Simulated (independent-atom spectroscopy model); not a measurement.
# Photoelectron survey of SrEuTiSnO₆

Material: SrEuTiSnO₆, density 6.425 g/cm³ (from a DFT-relaxed cell). Peak areas are calculated for a homogeneous solid (computed cross sections, dipole angular factors, TPP-2M paths, tabulated binding energies of the elements, no chemical shifts). The TPP-2M gap parameter is set to 0, which shortens the paths if the solid is an insulator. Listed are full shells bound by more than 14 eV, with kinetic energy above 150 eV and area above 1 % of the strongest (a doublet is listed only if both partners pass the cuts on binding and kinetic energy, and then whole if its stronger partner passes 1 %); Auger lines and the 2s levels of N, O and F are left out, and shallow levels are bands in real solids.

Input settings:

```yaml
task: "xps"
elements: ["Sr", "Eu", "Ti", "Sn", "O"]
counts: [1, 1, 1, 1, 6]
density: 6.425   # g/cm^3
photon_energy: 1486.7   # eV
source_analyser_angle: 60   # deg
valence_electrons: 54
tpp_gap_parameter: 0.0   # eV
```

Conditions: photon energy 1486.7 eV, 60° between source and analyser.

Peaks as binding energy (eV) (assignment, relative intensity): 20.1 (Sr 4p3/2, 3.4), 21.6 (Sr 4p1/2, 1.8), 22.0 (Eu 5p, 5.2), 23.9 (Sn 4d5/2, 10.4), 24.9 (Sn 4d3/2, 7.3), 32.0 (Eu 5s, 1.8), 32.6 (Ti 3p, 5.3), 38.9 (Sr 4s, 2.0), 58.7 (Ti 3s, 3.2), 83.6 (Sn 4p, 17.3), 127.7 (Eu 4d5/2, 35.6), 133.0 (Eu 4d3/2, 24.7), 134.2 (Sr 3d5/2, 18.3), 136.0 (Sr 3d3/2, 12.6), 137.1 (Sn 4s, 5.1), 257.0 (Eu 4p3/2, 22.0), 270.0 (Sr 3p3/2, 25.6), 280.3 (Sr 3p1/2, 13.1), 284.0 (Eu 4p1/2, 10.1), 358.7 (Sr 3s, 10.7), 360.0 (Eu 4s, 8.3), 453.8 (Ti 2p3/2, 26.0), 460.2 (Ti 2p1/2, 13.3), 484.9 (Sn 3d5/2, 71.5), 493.2 (Sn 3d3/2, 49.2), 532.0 (O 1s, 86.9), 560.9 (Ti 2s, 15.9), 714.6 (Sn 3p3/2, 39.2), 756.5 (Sn 3p1/2, 18.4), 884.7 (Sn 3s, 11.9), 1127.5 (Eu 3d5/2, 100.0), 1158.6 (Eu 3d3/2, 65.2).
